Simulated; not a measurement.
Cs2LiMoF6 in space group Fm-3m (No. 225; Cs on 8c, Li on 4b, Mo on 4a, F on 24e) at seven volumes, r²SCAN in a plane-wave PAW code, atoms relaxed in a fixed cubic cell at each. One row is withheld.

```tsv
V (Å³/atom)	P (GPa)	gap on the k-mesh (eV)
14.683	5.17	2.93
15.167	?	?
15.651	1.39	2.99
16.135	0.00	3.01
16.619	-1.14	3.03
17.103	-2.08	3.05
17.587	-2.84	3.07
```

### Question
Fit the shown pressures and predict the withheld one.

### Answer
Third-order Birch–Murnaghan: P = (3/2)B₀(x^(7/2) − x^(5/2))[1 + (3/4)(B′ − 4)(x − 1)] with x = (V₀/V)^(2/3). Least squares on the six rows gives V₀ = 16.135 Å³/atom, B₀ = 42.03 GPa, B′ = 5.65. At V = 15.167, x = 1.0421 and P = 3.10 GPa. The run itself gave 3.09 GPa.

### Question
Do the same for the gap.

### Answer
A parabola in y = ln(V/V₀) gives E_g = 3.01 + (0.8)y + (-1)y² eV; at y = -0.0619 that is 2.96 eV. The run gave 2.96 eV.

The workflow started from a Materials Project entry (that database holds measured and hypothetical structures alike); the Crystallography Open Database copy checked does not list it. Its standing as an ambient phase is unchecked. The r²SCAN relaxation kept the symmetry of its start; its stability against distortions is not shown here. Spin order of the final state: ferromagnetic, chosen from 3 collinear starts compared on coarse meshes (ties went to the first, and starts can fall back to one state), not a proven ground state. Other orbital occupations within this spin state were not tried. No Hubbard U is applied. Scalar-relativistic: spin–orbit coupling is off unless named, which matters more the heavier the elements.

Potentials: the later of the program's two PAW sets.
